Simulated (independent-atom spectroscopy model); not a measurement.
Model calculation of the refractive index n = 1 − δ + i β from Henke atomic scattering factors, independent atoms; the tables cover 30 eV to 30 keV.

The intended calculation: NaMo₆Se₈, density 6.593 g/cm³, photon energy 9251.7 eV.

Q: The run returned δ = 1.365e-02 and β = 5.305e-04. What was wrong with the input?

A: The density was typed in kg/m³, 1000 times too large, and δ and β scale with it. The sound input gives δ = 1.365e-05 and β = 5.305e-07. The typed input was:

```yaml
formula: NaMo6Se8
density: 6593   # g/cm3
photon_energy: 9251.7   # eV
```
